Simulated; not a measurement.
**O started on a N site next to H started in the widest void in wurtzite AlN, 97 atoms, charge 0**

Theory: DFT, HSE06, PAW, plane waves (unnamed code).

Input:

```yaml
crystal:
  lattice:
    - [9.341448, 0.000000, 0.000000]
    - [0.000000, 10.786575, 0.000000]
    - [0.000000, 0.000000, 9.967057]
  atoms:
    - { symbol: Al, position: [0.166408, 0.084218, 0.249989] }
    - { symbol: Al, position: [0.166374, 0.082980, 0.749407] }
    - { symbol: Al, position: [0.998665, 0.333498, 0.251459] }
    - { symbol: Al, position: [0.999671, 0.332690, 0.749216] }
    - { symbol: Al, position: [0.500174, 0.082576, 0.249913] }
    - { symbol: Al, position: [0.499280, 0.083495, 0.749324] }
    - { symbol: Al, position: [0.334052, 0.333828, 0.251563] }
    - { symbol: Al, position: [0.330677, 0.331950, 0.751161] }
    - { symbol: Al, position: [0.165495, 0.582997, 0.248629] }
    - { symbol: Al, position: [0.166974, 0.582180, 0.748373] }
    - { symbol: Al, position: [0.000367, 0.833252, 0.249239] }
    - { symbol: Al, position: [0.999925, 0.833211, 0.748845] }
    - { symbol: Al, position: [0.833066, 0.082295, 0.249672] }
    - { symbol: Al, position: [0.833521, 0.083081, 0.749032] }
    - { symbol: Al, position: [0.667438, 0.330725, 0.246529] }
    - { symbol: Al, position: [0.666239, 0.332883, 0.750676] }
    - { symbol: Al, position: [0.497788, 0.584146, 0.238700] }
    - { symbol: Al, position: [0.501533, 0.582217, 0.752222] }
    - { symbol: Al, position: [0.332514, 0.834296, 0.248766] }
    - { symbol: Al, position: [0.333920, 0.833251, 0.748925] }
    - { symbol: Al, position: [0.835486, 0.583280, 0.246153] }
    - { symbol: Al, position: [0.833414, 0.583045, 0.750431] }
    - { symbol: Al, position: [0.666422, 0.831703, 0.251080] }
    - { symbol: Al, position: [0.666732, 0.835339, 0.751094] }
    - { symbol: Al, position: [0.998500, 0.167538, 0.499350] }
    - { symbol: Al, position: [0.999754, 0.166589, 0.999889] }
    - { symbol: Al, position: [0.335104, 0.168555, 0.499556] }
    - { symbol: Al, position: [0.332920, 0.166261, 0.000637] }
    - { symbol: Al, position: [0.166389, 0.415891, 0.499597] }
    - { symbol: Al, position: [0.165973, 0.416044, 0.000408] }
    - { symbol: Al, position: [0.001931, 0.667338, 0.498277] }
    - { symbol: Al, position: [0.000752, 0.666958, 0.997834] }
    - { symbol: Al, position: [0.667108, 0.163209, 0.498718] }
    - { symbol: Al, position: [0.666528, 0.165233, 0.998544] }
    - { symbol: Al, position: [0.512289, 0.417514, 0.504577] }
    - { symbol: Al, position: [0.499256, 0.415402, 0.998718] }
    - { symbol: Al, position: [0.327049, 0.670049, 0.498723] }
    - { symbol: Al, position: [0.331875, 0.667049, 0.998371] }
    - { symbol: Al, position: [0.166468, 0.918968, 0.499352] }
    - { symbol: Al, position: [0.166327, 0.916893, 0.999045] }
    - { symbol: Al, position: [0.823877, 0.420855, 0.500549] }
    - { symbol: Al, position: [0.833608, 0.415994, 0.998601] }
    - { symbol: Al, position: [0.671314, 0.655834, 0.504500] }
    - { symbol: Al, position: [0.667239, 0.667253, 0.998417] }
    - { symbol: Al, position: [0.500859, 0.914609, 0.500007] }
    - { symbol: Al, position: [0.499772, 0.916650, 0.999997] }
    - { symbol: Al, position: [0.832385, 0.913282, 0.499336] }
    - { symbol: Al, position: [0.833509, 0.916620, 0.000154] }
    - { symbol: N, position: [0.999372, 0.166669, 0.191022] }
    - { symbol: N, position: [0.999927, 0.166052, 0.690407] }
    - { symbol: N, position: [0.333738, 0.167021, 0.191789] }
    - { symbol: N, position: [0.332670, 0.166223, 0.690499] }
    - { symbol: N, position: [0.166476, 0.416312, 0.191609] }
    - { symbol: N, position: [0.165943, 0.416107, 0.690433] }
    - { symbol: N, position: [0.001399, 0.667481, 0.187666] }
    - { symbol: N, position: [0.000566, 0.666367, 0.689767] }
    - { symbol: N, position: [0.666503, 0.164235, 0.188293] }
    - { symbol: N, position: [0.666414, 0.166231, 0.690348] }
    - { symbol: N, position: [0.500190, 0.416924, 0.190549] }
    - { symbol: N, position: [0.495923, 0.414756, 0.696009] }
    - { symbol: N, position: [0.331323, 0.667600, 0.189159] }
    - { symbol: N, position: [0.335704, 0.665452, 0.687887] }
    - { symbol: N, position: [0.166480, 0.917534, 0.190140] }
    - { symbol: N, position: [0.167072, 0.916175, 0.690163] }
    - { symbol: N, position: [0.833254, 0.416271, 0.188802] }
    - { symbol: N, position: [0.833753, 0.415893, 0.693094] }
    - { symbol: N, position: [0.666177, 0.665731, 0.190105] }
    - { symbol: N, position: [0.666453, 0.670043, 0.695902] }
    - { symbol: N, position: [0.499986, 0.915733, 0.190999] }
    - { symbol: N, position: [0.499818, 0.916882, 0.690699] }
    - { symbol: N, position: [0.832906, 0.915393, 0.191206] }
    - { symbol: N, position: [0.833469, 0.916496, 0.690224] }
    - { symbol: N, position: [0.167243, 0.085567, 0.440742] }
    - { symbol: N, position: [0.166481, 0.083259, 0.940635] }
    - { symbol: N, position: [0.997179, 0.334715, 0.442104] }
    - { symbol: N, position: [0.000255, 0.332775, 0.940463] }
    - { symbol: N, position: [0.499687, 0.080866, 0.440764] }
    - { symbol: N, position: [0.499051, 0.082892, 0.940325] }
    - { symbol: N, position: [0.338598, 0.337519, 0.442613] }
    - { symbol: N, position: [0.331988, 0.332482, 0.942146] }
    - { symbol: N, position: [0.167906, 0.582924, 0.439565] }
    - { symbol: N, position: [0.166957, 0.582681, 0.939135] }
    - { symbol: N, position: [0.001623, 0.833876, 0.440146] }
    - { symbol: N, position: [0.999974, 0.833542, 0.939719] }
    - { symbol: N, position: [0.833544, 0.079933, 0.440511] }
    - { symbol: N, position: [0.833648, 0.082775, 0.940089] }
    - { symbol: N, position: [0.667323, 0.324741, 0.433896] }
    - { symbol: N, position: [0.666257, 0.332442, 0.941365] }
    - { symbol: N, position: [0.499386, 0.583310, 0.942787] }
    - { symbol: N, position: [0.332698, 0.833818, 0.439828] }
    - { symbol: N, position: [0.333068, 0.833144, 0.939772] }
    - { symbol: N, position: [0.841296, 0.586206, 0.433499] }
    - { symbol: N, position: [0.833679, 0.583350, 0.941038] }
    - { symbol: N, position: [0.665023, 0.825982, 0.442319] }
    - { symbol: N, position: [0.666573, 0.834235, 0.941879] }
    - { symbol: O, position: [0.486974, 0.590062, 0.427671] }
    - { symbol: H, position: [0.655595, 0.504887, 0.553892] }
  symmetry: { detect: false }
kpoints:
  mp_grid: { grid: [1, 1, 1], shift: [0.25, 0.25, 0.25] }
hamiltonian:
  xc: hse06
scf:
  occupations: { method: fermi_dirac, width: 0.01 }
output:
  forces: true
  eigenvalues: true
  populations: true
  eigenstates: { kpoints: [[0.25, 0.25, 0.25]], e_range: [-6.0, 6.0], localisation: true }
```

Launch command:

```sh
dft run in.yaml --threads 2 --pin off --max-ram 19000MiB --runs-dir r --events-out ev --progress --plain --backend cuda --devices 0, --max-vram 18GiB
```

The program printed, less machine lines and repeats, with […] for rows cut from tables:

```
Pseudopotentials: kind: paw
Functional definition: HSE06
  parameter a = 0.25
  parameter omega = 0.11/bohr
  exchange = pbe_x - a*pbe_x_sr(omega) + a*exact_x_sr(omega)
  correlation = pbe_c
Crystal: 97 atoms, lattice volume = 1004.303 Å³
Basis set: ecut = 420 eV, 19611 PW (Γ), exchange–correlation on 128×150×144 points (8 copies of the dense FFT grid, shifted against one another)
Bands: 290, of which v1, the nominal top of the filled ones, is band 193 counted from 1 (192 counted from 0)
Symmetry: 1 space group operations
k-points: 1
Non-local potential: Al, projectors of the file, l = 0: 2, l = 1: 2, l = 2: 1
Non-local potential: N, projectors of the file, l = 0: 2, l = 1: 2, l = 2: 1
Non-local potential: O, projectors of the file, l = 0: 2, l = 1: 2, l = 2: 1
Non-local potential: H, projectors of the file, l = 0: 2, l = 1: 1
PAW form: soft (Blöchl's): semilocal exchange-correlation on the pseudo side does not see the compensation charge
PAW frozen core: Al, regenerated for the run's functional, and the local potential with it (the file was generated under x = pbe(κ = 0.804, μ = 0.2195149727645171), c = pbe(β = 0.06672455060314922))
PAW frozen core: N, regenerated for the run's functional, and the local potential with it (the file was generated under x = pbe(κ = 0.804, μ = 0.2195149727645171), c = pbe(β = 0.06672455060314922))
PAW frozen core: O, regenerated for the run's functional, and the local potential with it (the file was generated under x = pbe(κ = 0.804, μ = 0.2195149727645171), c = pbe(β = 0.06672455060314922))
PAW one-centre angular grid: Al, 110 points (default); XC on 64 Gauss nodes
PAW one-centre angular grid: N, 110 points (default); XC on 64 Gauss nodes
PAW one-centre angular grid: O, 110 points (default); XC on 96 Gauss nodes
PAW one-centre angular grid: H, 110 points (default); XC on 64 Gauss nodes
Initial density: superposition of atomic densities (neutral atoms: chi_scale 0, normalization atom), corrected by the library's trained network
Initial wavefunctions: pseudopotential atomic-orbital guess
Functional: x = pbe(κ = 0.804, μ = 0.2195149727645171), c = pbe(β = 0.06672455060314922), warm-up for x = pbe(κ = 0.804, μ = 0.2195149727645171) + 0.25 (exact − pbe) at short range (hse, ω = 0.20786987370883472 Å⁻¹), c = pbe(β = 0.06672455060314922); HSE06 as pw.x's `hse` composes it (authors' and Libxc's form: `xc: wpbeh`)
SCF iter   1: F=—  HF=-44561.116437 eV  |F-HF|=—  |Δ(HF+E_count)|=         —  Δρ=2.77e-3  dr2=1.86e-1  ethr=1.77e-3  ⟨swp⟩=20.0  Hψ=1740  notcnv=2
preconditioner: auto → none  [insulator: Δε(μ)=4.473 eV  Ē_g=13.194 eV  σ=0.010 eV  W_gap=1.00  n_scr=218 (ndim 8)  ℏωp=23.0 eV  f_vac=0.000  D(μ)=0.00/eV (n_scr^D=0)]
SCF iter   2: F=—  HF=-44561.078820 eV  |F-HF|=—  |Δ(HF+E_count)|=   3.76e-2  Δρ=1.22e-3  dr2=2.01e-2  ethr=4.81e-5  ⟨swp⟩=8.0  Hψ=986  notcnv=0  defer=20
SCF iter   3: F=—  HF=-44561.075351 eV  |F-HF|=—  |Δ(HF+E_count)|=   3.47e-3  Δρ=4.00e-4  dr2=2.16e-3  ethr=5.21e-6  ⟨swp⟩=15.0  Hψ=917  notcnv=0  defer=9
iter 4 solved again at ethr=3.64e-8 eV; its pass at ethr=5.60e-7 eV (dr2=1.41e-4 eV) is discarded
SCF iter   4: F=-44561.075146 eV  HF=-44561.075178 eV  |F-HF|=3.17e-5  |Δ(HF+E_count)|=   1.73e-4  Δρ=1.45e-4  dr2=1.39e-4  ethr=3.64e-8  ⟨swp⟩=7.0  Hψ=1323  notcnv=0  defer=3
SCF 1 stopped early in 4 iterations: F = -44561.075146 eV  dr2 = 1.39e-4
  greatest PAW one-centre occupation: 0.860 electrons in one spin orbital (limit 2), on the O atom at site 95 (counted from 0), in its partial waves of l = 0
Initial density: handed on by an earlier stage of this run
Initial wavefunctions: those handed on with the density
Functional: x = pbe(κ = 0.804, μ = 0.2195149727645171) + 0.25 (exact − pbe) at short range (hse, ω = 0.20786987370883472 Å⁻¹), c = pbe(β = 0.06672455060314922); HSE06 as pw.x's `hse` composes it (authors' and Libxc's form: `xc: wpbeh`)
Exchange kernel: α = 0.2500, screened, ω = 0.2079 Å⁻¹, Wigner–Seitz truncation, v(0) = 904.2111 eV·Å³, q-mesh 1×1×1, nearest image of the exchange supercell L = 9.34 Å, pair-density grid 45×54×48, without the augmentation charges, whose exchange is taken in its separable form (sized by the pseudopotential files, 64×75×72 at the most)
Frozen-core exchange: fock
SCF iter   1: F=—  HF=-44583.344737 eV  |F-HF|=—  |Δ(HF+E_count)|=         —  Δρ=6.28e-3  dr2=1.90e-1  ethr=3.59e-7  ⟨swp⟩=14.0  Hψ=1964  notcnv=0
preconditioner: auto → none  [insulator: Δε(μ)=5.388 eV  Ē_g=15.196 eV  σ=0.010 eV  W_gap=1.00  n_scr=218 (ndim 8)  ℏωp=23.0 eV  f_vac=0.000  D(μ)=0.00/eV (n_scr^D=0)]
SCF iter   2: F=—  HF=-44583.276060 eV  |F-HF|=—  |Δ(HF+E_count)|=   6.87e-2  Δρ=2.85e-3  dr2=5.31e-2  ethr=3.59e-7  ⟨swp⟩=5.0  Hψ=1153  notcnv=0
SCF iter   3: F=—  HF=-44583.260833 eV  |F-HF|=—  |Δ(HF+E_count)|=   1.52e-2  Δρ=6.89e-4  dr2=1.74e-2  ethr=3.59e-7  ⟨swp⟩=5.0  Hψ=1193  notcnv=0
SCF iter   4: F=—  HF=-44583.388902 eV  |F-HF|=—  |Δ(HF+E_count)|=   1.28e-1  Δρ=5.47e-4  dr2=2.62e-3  ethr=3.59e-7  ⟨swp⟩=8.0  Hψ=1267  notcnv=0
SCF iter   5: F=—  HF=-44583.388331 eV  |F-HF|=—  |Δ(HF+E_count)|=   5.71e-4  Δρ=1.16e-4  dr2=2.68e-4  ethr=3.59e-7  ⟨swp⟩=4.0  Hψ=606  notcnv=0
SCF iter   6: F=—  HF=-44583.389894 eV  |F-HF|=—  |Δ(HF+E_count)|=   1.56e-3  Δρ=1.35e-4  dr2=1.91e-4  ethr=2.40e-8  ⟨swp⟩=7.0  Hψ=997  notcnv=0
SCF iter   7: F=-44583.389852 eV  HF=-44583.389853 eV  |F-HF|=5.30e-7  |Δ(HF+E_count)|=   4.14e-5  Δρ=1.75e-5  dr2=6.49e-6  ethr=2.40e-8  ⟨swp⟩=4.0  Hψ=619  notcnv=0
SCF 2 stopped early in 7 iterations: F = -44583.389852 eV  dr2 = 6.49e-6
  Residual-converged pass: ⟨swp⟩=3.0  Hψ=676  notcnv=0  max |occ|·‖R‖ = 5.9e-6 eV (tolerance 6.7e-6 eV)  dr2=6.50e-6  dr2_onsite=9.94e-7  max |Δocc| = 0.0e0
  greatest PAW one-centre occupation: 0.863 electrons in one spin orbital (limit 2), on the O atom at site 95 (counted from 0), in its partial waves of l = 0
hybrid outer 1: dexx = +1.366e-1 eV, tail = 7.99e-5 eV
SCF iter   1: F=—  HF=-44583.389483 eV  |F-HF|=—  |Δ(HF+E_count)|=         —  Δρ=1.45e-5  dr2=1.61e-6  ethr=1.04e-7  ⟨swp⟩=14.0  Hψ=876  notcnv=0
preconditioner: auto → none  [insulator: Δε(μ)=5.417 eV  Ē_g=15.207 eV  σ=0.010 eV  W_gap=1.00  n_scr=218 (ndim 8)  ℏωp=23.0 eV  f_vac=0.000  D(μ)=0.00/eV (n_scr^D=0)]
SCF iter   2: F=—  HF=-44583.389485 eV  |F-HF|=—  |Δ(HF+E_count)|=   1.13e-6  Δρ=7.58e-6  dr2=3.12e-7  ethr=3.94e-10  ⟨swp⟩=5.0  Hψ=839  notcnv=0
SCF iter   3: F=—  HF=-44583.389485 eV  |F-HF|=—  |Δ(HF+E_count)|=   4.34e-8  Δρ=3.45e-6  dr2=1.09e-7  ethr=5.75e-11  ⟨swp⟩=5.0  Hψ=635  notcnv=0
SCF iter   4: F=-44583.389485 eV  HF=-44583.389485 eV  |F-HF|=1.65e-8  |Δ(HF+E_count)|=   4.96e-7  Δρ=2.25e-6  dr2=3.00e-8  ethr=1.04e-11  ⟨swp⟩=9.0  Hψ=1106  notcnv=0  defer=3
SCF 3 converged in 4 iterations: F = -44583.389485 eV  dr2 = 3.00e-8
  Residual-converged pass: ⟨swp⟩=2.0  Hψ=483  notcnv=0  max |occ|·‖R‖ = 1.3e-6 eV (tolerance 3.1e-6 eV)  dr2=3.01e-8  dr2_onsite=2.29e-9  max |Δocc| = 0.0e0
hybrid outer 2: dexx = +5.986e-7 eV, tail = 6.99e-8 eV, Δε = 7.71e-4 eV (about 2.67e-5 eV left of the loop's levels), ΔF = 1.68e-3 eV/Å (tail 2.45e-4)
NSCF: frozen V_eff on 1 k-points
hybrid SCF converged: 2 outer / 11 inner (+4 warm-up), last move |dexx| = 5.99e-7 eV, tail = 6.99e-8 eV
Stability not checked: this state was not tested for a lower state beside it, because the functional holds exact exchange (a hybrid, or Hartree-Fock), whose exchange loop this test does not read (fock_operator; see scf.lower_state_search)
Free energy (F): -44583.389485 eV
Harris-Foulkes:  -44583.389485 eV  (|F-HF|=1.65e-8)
Internal energy: -44583.389485 eV  (E = F + TS)
E sigma→0 (E₀):  -44583.389485 eV
Fermi energy:    9.743134 eV
--- Per-component energies (eV) ---
  E_band       = 173.400039
  E_kinetic    = 7741.587240
  E_local      = -10905.335027  (includes V_loc(G=0)·N_el)
  E_nonlocal   = 2605.010194
  E_hartree    = 3821.119325
  E_xc         = -3984.396770
  E_vxc        = -4198.474587  (∫ρ·V_xc dr)
  E_exx        = -868.537794  (= α·E_x^exact, valence–valence)
  E_paw        = -28677.184269  (= ΣΔE_a)
  E_vpaw       = -974.555205  (= ΣTr[D̂ρ^β])
  E_aug_tail   = 0.005558  (compensation charges beyond the density's cutoff)
  E_ewald      = -14312.437685
  E_core_change = -3.220261  (= ΣΔE_core)
  E_smearing   = -0.000000  (= −TS)
  E_closure    = 0.000003  (closes the sum)
  Σ components = -44583.389485   (vs F -44583.389485, Δ=0.00e0)
--- Forces (eV/Å), atoms counted from 1 ---
  atom   1  Al    -0.00149973     0.00162857     0.00568836
  atom   2  Al     0.00041750     0.00436102    -0.00075531
  atom   3  Al    -0.00763999     0.00006732     0.00504452
  atom   4  Al    -0.01136227     0.00797373    -0.00289426
  atom   5  Al     0.00078602    -0.00238061     0.00356987
  atom   6  Al     0.00073614    -0.00166619     0.00126111
  atom   7  Al     0.00814626     0.00163810     0.00102523
  atom   8  Al     0.02240892     0.01293882    -0.00717835
  atom   9  Al    -0.00256694    -0.00259693     0.00027491
  atom  10  Al    -0.00996057    -0.01051412     0.00807587
  atom  11  Al    -0.00278206     0.00415258     0.00220665
  atom  12  Al    -0.00070482    -0.00067572     0.00361659
  atom  13  Al     0.00186488    -0.00609203     0.00548765
  atom  14  Al     0.00259517     0.00026595     0.00126689
  atom  15  Al     0.00492535    -0.01029539     0.02690575
  atom  16  Al     0.00287407    -0.00169453     0.01323056
  atom  17  Al    -0.00530890     0.00405628     0.02796358
  atom  18  Al    -0.00175700     0.00081812     0.01583052
  atom  19  Al    -0.00072729     0.00819953     0.00136310
  atom  20  Al     0.00316536     0.01007438     0.00660019
  atom  21  Al     0.00692172     0.00032366     0.02718130
  atom  22  Al    -0.00111880    -0.00605509     0.01584219
  atom  23  Al     0.00435704    -0.00891937     0.00033638
  atom  24  Al     0.00096702    -0.02676012    -0.00606275
  atom  25  Al     0.00131116     0.00355156     0.01141381
  atom  26  Al    -0.00144753     0.00302636    -0.00019501
  atom  27  Al    -0.00262972    -0.01249483     0.01457781
  atom  28  Al    -0.00058445     0.00513470    -0.00184594
  atom  29  Al    -0.00355421     0.01073338     0.01594525
  atom  30  Al     0.00103890    -0.00722444    -0.00346606
  atom  31  Al    -0.02211910    -0.01511287    -0.01407289
  atom  32  Al    -0.00645049    -0.00167324     0.01052654
  atom  33  Al     0.00530289     0.01799640    -0.01085762
  atom  34  Al     0.00014319     0.00279896     0.01084883
  atom  35  Al     0.10187371     0.00861175     0.05265908
  atom  36  Al     0.00196572    -0.00518308     0.00437401
  atom  37  Al     0.01073988    -0.01354731    -0.02348504
  atom  38  Al    -0.00231154     0.00120650    -0.00051969
  atom  39  Al    -0.00476121     0.00162748     0.00351785
  atom  40  Al    -0.00232086     0.00608870     0.00110263
  atom  41  Al    -0.02359559     0.01402383     0.01609897
  atom  42  Al    -0.00082886    -0.00082799     0.00999601
  atom  43  Al     0.03780454    -0.08909902     0.04256742
  atom  44  Al     0.00472663     0.00027069     0.00591219
  atom  45  Al    -0.00589395     0.00441919     0.00736381
  atom  46  Al     0.00479003     0.00088918     0.00013042
  atom  47  Al     0.01516563     0.01365857     0.00945752
  atom  48  Al    -0.00542641     0.00060398     0.00068391
  atom  49  N      0.00447449    -0.00314009    -0.00169572
  atom  50  N     -0.00087425    -0.00145261    -0.00101195
  atom  51  N     -0.00261298    -0.00170052    -0.00349944
  atom  52  N     -0.00173286     0.00230016     0.00066487
  atom  53  N      0.00395865     0.01202378    -0.00177091
  atom  54  N      0.00235875     0.00149358     0.00078112
  atom  55  N      0.00007148    -0.00782042     0.00203614
  atom  56  N      0.00683421     0.00614410    -0.00340242
  atom  57  N     -0.00110955     0.00767097     0.00168363
  atom  58  N     -0.00192920    -0.00471377    -0.00041362
  atom  59  N     -0.01080614     0.02831236    -0.01037966
  atom  60  N     -0.00195648     0.00244413    -0.01449575
  atom  61  N      0.02843318    -0.01628778    -0.00533962
  atom  62  N     -0.01211485     0.00788573    -0.02226218
  atom  63  N      0.00482601    -0.00514518    -0.00172311
  atom  64  N     -0.00011514     0.00280682    -0.00635010
  atom  65  N      0.00412712     0.00093316    -0.01103855
  atom  66  N      0.00998910    -0.00149738     0.01167017
  atom  67  N     -0.02768078    -0.00532211    -0.01063174
  atom  68  N     -0.00373156    -0.00248972    -0.01374192
  atom  69  N     -0.00946433    -0.00083890    -0.00231217
  atom  70  N     -0.00256835     0.00013127    -0.00274702
  atom  71  N      0.00517546     0.00104339    -0.00318549
  atom  72  N     -0.00242557    -0.00104376     0.00108383
  atom  73  N     -0.00268122    -0.01067169    -0.01110886
  atom  74  N      0.00144014    -0.00696331     0.00145195
  atom  75  N      0.04118050    -0.02757764    -0.02884534
  atom  76  N     -0.00095182    -0.00017641     0.00336844
  atom  77  N      0.01100014    -0.00062532    -0.01106652
  atom  78  N      0.00336627    -0.00219800     0.00112306
  atom  79  N     -0.02621810    -0.01877463    -0.02458280
  atom  80  N      0.00094395     0.00042232    -0.00436549
  atom  81  N      0.01480713     0.03577888     0.00294595
  atom  82  N      0.00420133     0.00977968     0.00178892
  atom  83  N     -0.00056656    -0.00770948    -0.00346306
  atom  84  N      0.00488654    -0.00508536    -0.00127074
  atom  85  N     -0.01311859     0.00239290    -0.01049560
  atom  86  N     -0.00244074    -0.00129309     0.00101808
  atom  87  N     -0.01955046     0.01595140     0.00738513
  atom  88  N     -0.00157719     0.00172918    -0.00740202
  atom  89  N     -0.00085474     0.00068085    -0.01064902
  atom  90  N     -0.00570864    -0.02780093     0.00435800
  atom  91  N     -0.00086728    -0.00820719    -0.00101250
  atom  92  N     -0.01909562     0.01125217     0.01156849
  atom  93  N      0.00058938     0.00287331    -0.00810362
  atom  94  N     -0.00271050     0.03358031    -0.01807263
  atom  95  N     -0.00056771    -0.00252330    -0.00808565
  atom  96  O     -0.02238597     0.01402651     0.00423912
  atom  97  H     -0.07192441     0.04110923    -0.11194166
  max |Σ_I F_I| component: 6.86e-4 eV/Å
--- Band table (eV) ---
  k-point 0: bands = ["-14.4623", "-10.1959", "-9.8167", "-9.7352", "-9.6513", "-9.3683", "-9.3220", "-9.2281", "-9.1090", "-8.9399", "-8.9021", "-8.8213", "-8.7492", "-8.7053", "-8.6237", "-8.5924", "-8.5185", "-8.4756", "-8.4163", "-8.3759", "-8.3044", "-8.2822", "-8.2601", "-8.1952", "-8.1654", "-8.1243", "-8.0917", "-8.0589", "-8.0265", "-7.9989", "-7.9640", "-7.9352", "-7.9164", "-7.8980", "- …
--- Löwdin populations: 97 sites ---
  site symbol       q [e]
     0     Al      1.8693
     1     Al      1.8665
     2     Al      1.8712
     3     Al      1.8664
     4     Al      1.8669
     5     Al      1.8667
     6     Al      1.8713
     7     Al      1.8660
     8     Al      1.8645
     9     Al      1.8680
    10     Al      1.8655
    11     Al      1.8673
    12     Al      1.8673
[…]
    84      N      6.0619
    85      N      6.0631
    86      N      6.0756
    87      N      6.0638
    88      N      6.0633
    89      N      6.0675
    90      N      6.0621
    91      N      6.0769
    92      N      6.0639
    93      N      6.0482
    94      N      6.0662
    95      O      6.8059
    96      H      1.2953
  spilling = 0.008765 (of n_electrons = 386.000000)
```

Absolute energies hang on the potentials; compare differences alone.

The atoms are those of an earlier PBEsol relaxation. One k point and one spin start were run, so the state needn't be the lowest, and an added charge can sit in a band of the host.

Time: 37 s of wall time on one NVIDIA H100 with 2 processor threads, on a host shared with other runs; peak host memory 2.8 GiB.
